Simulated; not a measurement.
**Trial structures of KCdF₃**

KCdF₃ was placed in 5 structures, taken from a database of computed structures, borrowed from other compounds or built from prototypes, and relaxed with PBEsol and then r2SCAN+rVV10 in a plane-wave code, symmetry kept. Energies are static, from a final single point; gaps are the least over its mesh and special points. Computed values for non-magnetic cells; some structures come from databases, others from prototypes and may be hypothetical.

```json
{"start": "cubic perovskite", "ends in": "Pm-3m", "volume (Å³/atom)": "16.63", "energy, r2SCAN+rVV10 (meV/atom)": "0", "gap, r2SCAN+rVV10 (eV)": "3.78", "shaken (PBEsol)": "falls 28 meV"}
{"start": "CsInF3 type (No. 225)", "ends in": "Pm-3m", "volume (Å³/atom)": "16.63", "energy, r2SCAN+rVV10 (meV/atom)": "0", "gap, r2SCAN+rVV10 (eV)": "3.78", "shaken (PBEsol)": "not tested"}
{"start": "BiSbTe3 type (No. 160)", "ends in": "R3m", "volume (Å³/atom)": "14.79", "energy, r2SCAN+rVV10 (meV/atom)": "152", "gap, r2SCAN+rVV10 (eV)": "4.41", "shaken (PBEsol)": "falls 113 meV"}
{"start": "NaNbO3 type (No. 148)", "ends in": "R-3", "volume (Å³/atom)": "17.26", "energy, r2SCAN+rVV10 (meV/atom)": "11", "gap, r2SCAN+rVV10 (eV)": "4.65", "shaken (PBEsol)": "not tested"}
{"start": "database cell Pm-3m (5 atoms)", "ends in": "Pm-3m", "volume (Å³/atom)": "16.63", "energy, r2SCAN+rVV10 (meV/atom)": "0", "gap, r2SCAN+rVV10 (eV)": "3.78", "shaken (PBEsol)": "distorts, same energy"}
```
Energies count from the lowest cell; the last column tells what a randomly displaced small cell does when relaxed without symmetry, which tests only the distortions that fit it.

Of the symmetric cells the lowest is the one started from cubic perovskite, which ends in Pm-3m (No. 221), 11 meV an atom below the next (NaNbO3 type (No. 148)). PBEsol's relaxations put the cell from NaNbO3 type (No. 148) lowest instead. With PBEsol alone and the shaken cells counted, the lowest of the cells computed is the shaken one from cubic perovskite (Pnma), about 18 meV an atom below the lowest symmetric cell, that from NaNbO3 type (No. 148). Other structures, not tried here, could lie lower.

The start from database cell Pm-3m (5 atoms), CsInF3 type (No. 225) relaxes into the same structure as cubic perovskite. The falls are PBEsol's, in meV an atom on the shaken cell's own mesh; a cell that falls isn't a minimum, and its place in the table may change once it distorts.

The cells in order of energy (the first three):
- cubic perovskite: Pm-3m, 16.63 Å³ an atom. K is surrounded by 12 F at 3.09 Å; Cd is surrounded by 6 F at 2.18 Å; F is surrounded by 2 Cd at 2.18 Å and 4 K at 3.09 Å.
- NaNbO3 type (No. 148): R-3, 17.26 Å³ an atom. Around K lie 6 F at 2.57–2.68 Å; around Cd lie 6 F at 2.21–2.26 Å; around F lie 2 Cd at 2.21–2.26 Å and 2 K at 2.57–2.68 Å.
- BiSbTe3 type (No. 160): R3m, 14.79 Å³ an atom. Cd has 9 F at 2.13–2.68 Å; K has 7 F at 2.57–2.95 Å; F has 3 K at 2.57 Å and 3 Cd at 2.68 Å; F has 3 Cd at 2.63 Å and 3 K at 2.71 Å; F has 3 Cd at 2.13 Å and 1 K at 2.95 Å.

The lowest symmetric cell:
```yaml
crystal:
  lattice:
    - [4.36476, 0.00000, 0.00000]
    - [0.00000, 4.36476, 0.00000]
    - [0.00000, 0.00000, 4.36476]
  atoms:
    - { symbol: K, position: [0.00000, 0.00000, 0.00000] }
    - { symbol: Cd, position: [0.50000, 0.50000, 0.50000] }
    - { symbol: F, position: [0.50000, 0.50000, 0.00000] }
    - { symbol: F, position: [0.50000, 0.00000, 0.50000] }
    - { symbol: F, position: [0.00000, 0.50000, 0.50000] }
```

Spin-orbit coupling is left out.

Wall-clock times: r2SCAN+rVV10 single point (5 runs, 5 to 10 atoms), 5.7 to 24 s each on 2 to 4 threads; r2SCAN+rVV10 relaxation (5 runs, 5 to 10 atoms), 17 s to 1.8 min each on 2 to 4 threads; PBEsol relaxation (8 runs, 5 to 20 atoms), 3.4 s to 6.3 min each on 2 to 4 threads, plus one NVIDIA H100 GPU for one of the runs. They ran on 2 to 4 threads of various AMD EPYC, Arm Neoverse and Intel Xeon processors, plus one NVIDIA H100 GPU for one of the runs. Launch command of the longest: `dft run input.yaml --threads 2 --pin off --max-ram 2211MiB --backend cpu --events-out ev --progress --plain --runs-dir out`. The times give a sense of scale, and aren't a controlled comparison. The hosts were shared with other jobs. The program was a development build.
